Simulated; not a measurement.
Ta2GeN:
```cif
data_Ge2N2Ta4
_chemical_formula_sum 'Ge2 Ta4 N2'
_space_group_name_H-M_alt 'P63/mmc'
_space_group_IT_number 194
_space_group_name_Hall '-P 6c 2c'
_cell_length_a 3.22611
_cell_length_b 3.22611
_cell_length_c 12.16633
_cell_angle_alpha 90.000
_cell_angle_beta 90.000
_cell_angle_gamma 120.000
loop_
_atom_site_label
_atom_site_type_symbol
_atom_site_symmetry_multiplicity
_atom_site_Wyckoff_symbol
_atom_site_fract_x
_atom_site_fract_y
_atom_site_fract_z
_atom_site_occupancy
Ge1 Ge 2 d 0.66667 0.33333 0.25000 1
Ta1 Ta 4 f 0.33333 0.66667 0.09162 1
N1 N 2 a 0.00000 0.00000 0.00000 1
```

Relaxed at zero pressure with the unnamed program at the PBEsol level (PAW).

Question: The volume is raised by 3 % and shape and atoms relax at that volume. What pressure results, and how do the axes share the change?

Answer: -6.4 GPa; a 1.1 %, b 1.1 %, c 0.8 %; the energy rises by 8 meV/atom.

Question: Give the new structure.

Answer: 
Space group P6₃/mmc (No. 194); a = b = 3.2612 Å, c = 12.2629 Å, α = β = 90.00°, γ = 120.00°

```
atom  site  symmetry       x       y       z
----  ----  --------  ------  ------  ------
Ge      2d      -6m2  0.6667  0.3333  0.2500
Ta      4f       3m.  0.3333  0.6667  0.0908
N       2a      -3m.  0.0000  0.0000  0.0000
```

The phase is kept; no other phase was compared at this pressure.

Space group P6_3/mmc. The start of the workflow was typed in or built on a structure type; neither database checked (COD, Materials Project) lists it. Whether it is the stable phase at ambient conditions was not checked. The PBEsol relaxation kept the symmetry of its start; whether a distortion lowers the energy is not shown. No spin polarisation was allowed. Scalar-relativistic: spin–orbit coupling is off unless named, which matters more the heavier the elements.

Potentials: the earlier of the program's two PAW sets. The files were generated under PBE; for other functionals the program regenerates the frozen cores, and for LDA and PBEsol the local potential too.
